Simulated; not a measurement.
Input file for the program:

Input:
```yaml
crystal:
  lattice:
    - [-1.2460867685, 1.2460867685, 1.2460867685]
    - [1.2460867685, -1.2460867685, 1.2460867685]
    - [1.2460867685, 1.2460867685, -1.2460867685]
  atoms:
    - { symbol: Be, position: [0.0, 0.0, 0.0] }
kpoints:
  mp_grid: { grid: [23, 23, 23] }
basis: { xc_grid: 2 }
hamiltonian:
  xc: pbesol
  pseudopotentials: { paw: { folder: ./paw }, kind: paw }
scf:
  occupations: { method: gaussian, width: 0.1 }
relax:
  f_tol: 0.002
  max_steps: 60
  cell: { stress_tol: 0.03 }
output: { eigenvalues: true }
```

Output (shortened):

```
Pseudopotential: Be, paw, valence charge 2
Functional definition: PBEsol
Crystal: 1 atoms, lattice volume = 7.739 Å³
Basis set: ecut = 420 eV, 141 PW (Γ), exchange–correlation on 30×30×30 points (8 copies of the dense FFT grid, shifted against one another)
Bands: 5, of which v1, the nominal top of the filled ones, is band 1 counted from 1 (0 counted from 0)
Symmetry: 48 space group operations
Space group: Im-3m (ITA 229), of the structure as read, at distance tolerance 2.0e-5 Å
k-points: 364 of 12167
iter 1 solved again at ethr=2.82e-5 eV; its pass at ethr=3.10e-3 eV (dr2=5.65e-4 eV) is discarded
SCF iter   1: F=—  HF=-90.257631 eV  |F-HF|=—  |Δ(HF+E_count)|=         —  Δρ=5.66e-3  dr2=5.66e-4  ethr=2.82e-5  ⟨swp⟩=1.0  Hψ=21024  notcnv=0
preconditioner: auto → none
SCF iter   2: F=—  HF=-90.252284 eV  |F-HF|=—  |Δ(HF+E_count)|=   5.35e-3  Δρ=2.87e-3  dr2=1.58e-4  ethr=2.82e-5  ⟨swp⟩=1.0  Hψ=1820  notcnv=0
SCF iter   3: F=—  HF=-90.251462 eV  |F-HF|=—  |Δ(HF+E_count)|=   8.21e-4  Δρ=1.26e-4  dr2=8.15e-7  ethr=7.88e-6  ⟨swp⟩=1.2  Hψ=1882  notcnv=0
SCF iter   4: F=—  HF=-90.251479 eV  |F-HF|=—  |Δ(HF+E_count)|=   1.72e-5  Δρ=4.39e-5  dr2=9.44e-8  ethr=5.00e-9  ⟨swp⟩=4.1  Hψ=9216  notcnv=0
SCF iter   5: F=-90.251479 eV  HF=-90.251479 eV  |F-HF|=3.98e-12  |Δ(HF+E_count)|=   4.93e-8  Δρ=7.77e-7  dr2=1.36e-11  ethr=4.72e-9  ⟨swp⟩=1.7  Hψ=4734  notcnv=0
SCF 1 converged in 5 iterations: F = -90.251479 eV  dr2 = 1.36e-11
relax step   1: F+E_penalty+E_count = -90.25147938 eV  Δ(F+E_penalty+E_count) = +0.000e0 eV  max|allowed force component| = 0.000e0 eV/Å  Δτ_max = 0.0000 Å  P = +0.050 GPa  Ω = 7.739 Å³  (5 SCF iters, dr2 threshold 1.00e-7 eV, accepted)
Crystal: 1 atoms, lattice volume = 7.741 Å³
iter 1 solved again at ethr=2.21e-11 eV; its pass at ethr=3.10e-3 eV (dr2=4.42e-10 eV) is discarded
SCF iter   1: F=—  HF=-90.251462 eV  |F-HF|=—  |Δ(HF+E_count)|=         —  Δρ=4.75e-6  dr2=4.46e-10  ethr=2.21e-11  ⟨swp⟩=2.5  Hψ=18845  notcnv=0
preconditioner: auto → none
SCF iter   2: F=-90.251480 eV  HF=-90.251480 eV  |F-HF|=1.46e-10  |Δ(HF+E_count)|=   1.77e-5  Δρ=2.13e-6  dr2=8.92e-11  ethr=2.21e-11  ⟨swp⟩=2.9  Hψ=3284  notcnv=0
SCF 2 converged in 2 iterations: F = -90.251480 eV  dr2 = 8.92e-11
relax step   2: F+E_penalty+E_count = -90.25147960 eV  Δ(F+E_penalty+E_count) = -2.290e-7 eV  max|allowed force component| = 0.000e0 eV/Å  Δτ_max = 0.0000 Å  P = +0.024 GPa  Ω = 7.741 Å³  energy of the carried Pulay correction = -1.457e-7 eV  (2 SCF iters, …
Crystal: 1 atoms, lattice volume = 7.741 Å³
iter 1 solved again at ethr=1.25e-10 eV; its pass at ethr=3.10e-3 eV (dr2=2.51e-9 eV) is discarded
SCF iter   1: F=—  HF=-90.251462 eV  |F-HF|=—  |Δ(HF+E_count)|=         —  Δρ=2.41e-6  dr2=1.14e-10  ethr=1.25e-10  ⟨swp⟩=3.1  Hψ=22694  notcnv=0
preconditioner: auto → none
SCF iter   2: F=—  HF=-90.251480 eV  |F-HF|=—  |Δ(HF+E_count)|=   1.77e-5  Δρ=9.46e-7  dr2=1.75e-11  ethr=5.70e-12  ⟨swp⟩=2.0  Hψ=2193  notcnv=0
SCF iter   3: F=-90.251480 eV  HF=-90.251480 eV  |F-HF|=5.68e-13  |Δ(HF+E_count)|=  3.02e-11  Δρ=1.52e-7  dr2=4.13e-13  ethr=1.00e-12  ⟨swp⟩=4.0  Hψ=3907  notcnv=0
SCF 3 converged in 3 iterations: F = -90.251480 eV  dr2 = 4.13e-13
relax step   3: F+E_penalty+E_count = -90.25147960 eV  Δ(F+E_penalty+E_count) = -2.899e-12 eV  max|allowed force component| = 0.000e0 eV/Å  Δτ_max = 0.0000 Å  P = +0.024 GPa  Ω = 7.741 Å³  stress off target by 2.43e-2 GPa  SCF on the basis re-selected at this …
basis re-selected at this cell: Δ(F+E_penalty+E_count) = -2.899e-12 eV, ΔP = +0.000 GPa vs the last step
SCF converged after 3 iterations
Stability not checked: this state was not tested for a lower state beside it, because too few of the mixer's solves of this state at the end of the SCF gave a …
Free energy (F): -90.251480 eV
Harris-Foulkes:  -90.251480 eV  (|F-HF|=5.68e-13)
Internal energy: -90.250510 eV  (E = F + TS)
E sigma→0 (E₀):  -90.250995 eV
Entropy (-TS):   -0.000969 eV (-0.969 meV/atom)
Fermi energy:    9.190171 eV
--- Per-component energies (eV) ---
  E_band       = 6.444106
  E_kinetic    = 21.749583
  E_local      = 3.407339  (includes V_loc(G=0)·N_el)
  E_nonlocal   = 3.651323
  E_hartree    = 0.018732
  E_xc         = -20.407411
  E_vxc        = -20.928134  (∫ρ·V_xc dr)
  E_paw        = -56.627925  (= ΣΔE_a)
  E_vpaw       = -1.473468  (= ΣTr[D̂ρ^β])
  E_aug_tail   = -0.000001  (compensation charges beyond the density's cutoff)
  E_ewald      = -42.051682
  E_core_change = 0.009531  (= ΣΔE_core)
  E_smearing   = -0.000969  (= −TS)
  E_closure    = 0.000000  (closes the sum)
  Σ components = -90.251480   (vs F -90.251480, Δ=0.00e0)
  [band-id]    e_kinetic+e_local+e_nonlocal+2·e_hartree+e_vxc+e_vpaw+e_augmentation_tail = 6.444107   (vs E_band 6.444106, Δ=4.05e-7)
--- Forces (eV/Å), atoms counted from 1 ---
  atom   1  Be     0.00000000     0.00000000     0.00000000
  max |Σ_I F_I| component: 0.0 eV/Å
--- Stress (GPa, compression-positive) ---
        0.024349       0.000000       0.000000
        0.000000       0.024349       0.000000
        0.000000       0.000000       0.024349
  P = ⅓ Tr σ = 0.0243 GPa (0.243 kbar)
--- Band table (eV; the first three rows and the last of 364) ---
  k-point 0: bands = ["-3.1537", "28.7761", "28.7761", "28.7761", "40.1348"]
  k-point 1: bands = ["-3.0872", "28.4437", "28.4957", "28.6962", "39.2046"]
  k-point 2: bands = ["-2.8877", "27.4205", "27.7693", "28.4603", "37.3465"]
  k-point 363: bands = ["12.7342", "13.2065", "13.2065", "19.0829", "19.5340"]
--- Relaxed structure (2 steps of the walk, 2 accepted, 1 SCFs on fresh bases) ---
  F+E_penalty+E_count = -90.25147960 eV   max|allowed force component| = 0.000e0 eV/Å   (the final SCF, on the basis selected at the relaxed cell)
  cell:  # Å, volume = 7.7410 Å³
    - [-1.2461730256968957, 1.2461730256968957, 1.2461730256968957]
    - [1.2461730256968957, -1.2461730256968957, 1.2461730256968957]
    - [1.2461730256968957, 1.2461730256968957, -1.2461730256968957]
  atoms:
    - { symbol: Be, position: [0.0, 0.0, 0.0] }
```

Cost: roughly 2.8 core-seconds on shared cores.

The first step of the workflow began from a Materials Project structure, measured or hypothetical; the Crystallography Open Database copy checked does not list it. It is not the phase usual at ambient conditions (space group No. 194). The cell was relaxed with PBEsol under the symmetry of its start; whether a distortion lowers the energy is not shown.

Potentials: the earlier of the program's two PAW sets. The files were generated under PBE; for other functionals the program regenerates the frozen cores, and for LDA and PBEsol the local potential too.

The program is a plane-wave DFT code.
